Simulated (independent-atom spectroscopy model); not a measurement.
# X-ray reflectivity of TiSi₂ / SrTiO₃

Simulated: specular X-ray reflectivity by Parratt recursion with Névot-Croce roughness and Henke factors; no beam divergence or background; θ is the grazing angle of incidence, not 2θ. Photon energy 17479.3 eV; layers from the top.

```tsv
layer	density (g/cm³)	thickness (nm)	roughness of its top (nm)
TiSi₂	3.6	5.31	0.92
SrTiO₃	5.12	substrate	0.94
```

(θ (°), log₁₀ R): (0.100, -0.02), (0.150, -0.65), (0.200, -2.22), (0.250, -2.91), (0.300, -3.00), (0.350, -3.17), (0.400, -3.46), (0.450, -3.86), (0.500, -4.38), (0.550, -4.99), (0.600, -5.50), (0.650, -5.66), (0.700, -5.80), (0.750, -6.04), (0.800, -6.41), (0.850, -6.90), (0.900, -7.50), (0.950, -8.13), (1.000, -8.55), (1.050, -8.79)

The reflectivity stays below one half from 0.15° on. Away from its ends the grid shows no minima deeper than 0.02 in log₁₀ R, and log₁₀ R is -8.8 at 1.05°.
